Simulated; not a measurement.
### Question
Band gap from LDA minus that from r²SCAN (eV), each on its own relaxed cell (plane waves, PAW; no spin–orbit coupling, no Hubbard U), over 54 phases of the class «crystals with elements from indium on»: what sign and size do you expect?

### Answer
Mean -0.54 eV, median -0.57 eV, mean absolute 0.54 eV; eight in ten lie between -0.85 and -0.16 eV, and 0 % are above zero.

Some cases that may be named, with their rank among the 54 from the lowest: CsCaH3, cubic perovskite -0.98 eV (rank 1); CsPbCl3, cubic perovskite -0.93 eV (rank 2); TePb2S, R-3m (Te on 3b, Pb on 6c, S on 3a) -0.57 eV (rank 27); TePb2Se, R-3m (Te on 3b, Pb on 6c, Se on 3a) -0.57 eV (rank 28); InAs, zinc blende -0.08 eV (rank 53); LaAs, rock salt -0.08 eV (rank 54).

The phases are those computed here (of each formula those with measured values and the lowest at some level), not a balanced benchmark, and neither functional is the truth. A gap can't fall below zero: where LDA closes it, as it commonly does for InAs, the difference is only r²SCAN's own gap and understates how far the bands shift. Pairs that end in unlike spin orders or unlike minima (c/a over 6 % apart, 30 % for weakly bound crystals), magnets with 4f shells, solids of gases and phases set aside for tests are left out.

1 hold 4f electrons in the valence, where a lower state may exist. 6 are weakly bound layers, chains or molecules.

Not the usual ambient phase: CsPbCl3, cubic perovskite. Standing as an ambient phase not checked: CsCaH3, cubic perovskite; TePb2Se, R-3m (Te on 3b, Pb on 6c, Se on 3a); TePb2S, R-3m (Te on 3b, Pb on 6c, S on 3a); LaAs, rock salt. Perhaps ordered models of mixed-site phases: TePb2Se, R-3m (Te on 3b, Pb on 6c, Se on 3a); TePb2S, R-3m (Te on 3b, Pb on 6c, S on 3a). Unstable at this level: CsPbCl3, cubic perovskite with LDA. All cells were relaxed under the symmetry of their starts (and spin orders); stability against distortions was not tested throughout. Scalar-relativistic: spin–orbit coupling is off unless named, which matters more the heavier the elements.

Potentials: the later of the program's two PAW sets.

The program is a plane-wave DFT code.
